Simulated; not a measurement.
A starting guess for TaAl:

```xyz
2
Lattice="2.8223 0.0000 0.0000 0.0000 2.8223 0.0000 0.0000 0.0000 3.9116" Properties=species:S:1:pos:R:3 pbc="T T T"
Ta     0.0000     0.0000     0.0000
Al     1.4112     1.4112     1.9558
```

Q: What pressure does DFT-PBE with PAW potentials find here?

A: 13.4 GPa.

Q: Cell and atoms are relaxed under the start's symmetry. What changes?

A: The volume grows by 7.9 % and the energy changes by -64 meV/atom; space group P4/mmm. Structure at the end of this first relaxation, on a 12×12×9 k-mesh:
```xyz
2
Lattice="2.8288 0.0000 0.0000 0.0000 2.8288 0.0000 0.0000 0.0000 4.2031" Properties=species:S:1:pos:R:3 pbc="T T T"
Ta     0.0000     0.0000     0.0000
Al     1.4144     1.4144     2.1015
```

The start of the workflow was typed in or built on a structure type; neither database checked (COD, Materials Project) lists it. Its standing as an ambient phase is unchecked. The cell was relaxed with PBE under the symmetry of its start; whether a distortion lowers the energy is not shown. No spin polarisation was allowed. Spin–orbit coupling is left out wherever it is not named.

Potentials: the later of the program's two PAW sets.
